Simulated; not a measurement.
MgSe:
```yaml
crystal:
  lattice:
    - [4.25696, 0.00000, 0.00000]
    - [-2.12848, 3.68664, 0.00000]
    - [0.00000, 0.00000, 6.86484]
  atoms:
    - { symbol: Mg, position: [0.66667, 0.33333, 0.49805] }
    - { symbol: Mg, position: [0.33333, 0.66667, 0.99805] }
    - { symbol: Se, position: [0.66667, 0.33333, 0.87695] }
    - { symbol: Se, position: [0.33333, 0.66667, 0.37695] }
```

Relaxed with PBE.

### Question
Which orbitals make up the states near the band edges in PBE (plane waves, PAW)?

### Answer
Top 1 eV of the valence band: Se 4p 97 %. Bottom 1 eV of the conduction band: Mg 3s 64 %, Se 4s 22 %, Se 4p 12 %. Projections are on Löwdin-orthogonalised atomic valence shells; empty p or d shells of many metals are not among them.

### Question
Tabulate the density of states.

### Answer
States/eV per cell of 4 atoms, in 0.25 eV bins, energy from the valence-band maximum.

```
E (eV)  total  Se 4p  Mg 3s  Se 4s
------  -----  -----  -----  -----
-7.85    0.00   0.00   0.00   0.00
-7.60    0.00   0.00   0.00   0.00
-7.35    0.00   0.00   0.00   0.00
-7.10    0.00   0.00   0.00   0.00
-6.85    0.00   0.00   0.00   0.00
-6.60    0.00   0.00   0.00   0.00
-6.35    0.00   0.00   0.00   0.00
-6.10    0.00   0.00   0.00   0.00
-5.85    0.00   0.00   0.00   0.00
-5.60    0.00   0.00   0.00   0.00
-5.35    0.00   0.00   0.00   0.00
-5.10    0.00   0.00   0.00   0.00
-4.85    0.00   0.00   0.00   0.00
-4.60    0.00   0.00   0.00   0.00
-4.35    0.00   0.00   0.00   0.00
-4.10    0.00   0.00   0.00   0.00
-3.85    0.00   0.00   0.00   0.00
-3.60    0.00   0.00   0.00   0.00
-3.35    0.00   0.00   0.00   0.00
-3.10    0.72   0.56   0.15   0.00
-2.85    5.05   3.89   1.08   0.05
-2.60    5.09   3.90   1.05   0.09
-2.35    2.40   1.85   0.44   0.08
-2.10    1.32   1.08   0.17   0.05
-1.85    2.94   2.65   0.18   0.04
-1.60    2.80   2.58   0.13   0.03
-1.35    3.90   3.67   0.11   0.02
-1.10    4.81   4.59   0.08   0.02
-0.85    5.75   5.53   0.06   0.01
-0.60    8.09   7.85   0.04   0.01
-0.35    4.07   3.98   0.01   0.00
-0.10    1.05   1.04   0.00   0.00
0.15     0.00   0.00   0.00   0.00
0.40     0.00   0.00   0.00   0.00
0.65     0.00   0.00   0.00   0.00
0.90     0.00   0.00   0.00   0.00
1.15     0.00   0.00   0.00   0.00
1.40     0.00   0.00   0.00   0.00
1.65     0.00   0.00   0.00   0.00
1.90     0.00   0.00   0.00   0.00
2.15     0.00   0.00   0.00   0.00
2.40     0.00   0.00   0.00   0.00
2.65     0.00   0.00   0.00   0.00
2.90     0.04   0.00   0.02   0.01
3.15     0.08   0.01   0.05   0.02
3.40     0.12   0.02   0.08   0.03
3.65     0.18   0.03   0.11   0.03
3.90     0.47   0.06   0.23   0.05
4.15     1.78   0.17   0.66   0.11
4.40     3.13   0.29   1.02   0.15
4.65     3.97   0.32   1.02   0.12
4.90     3.21   0.28   0.87   0.09
5.15     1.74   0.15   0.43   0.03
5.40     1.25   0.12   0.30   0.02
5.65     3.20   0.31   0.74   0.05
5.90     3.58   0.28   0.62   0.05
6.15     3.77   0.28   0.61   0.04
6.40     3.36   0.27   0.59   0.03
6.65     1.64   0.11   0.23   0.00
```

Space group P6_3mc (wurtzite). The workflow started from a Materials Project entry (that database holds measured and hypothetical structures alike); the Crystallography Open Database copy checked does not list it. COD files the formula under space group No. 225, so this cell is another polymorph or a model. Its standing as an ambient phase is unchecked. Symmetry was held in the PBE relaxation; its stability against distortions is not shown here. Scalar-relativistic: spin–orbit coupling is off unless named, which matters more the heavier the elements.

Potentials: the earlier of the program's two PAW sets.
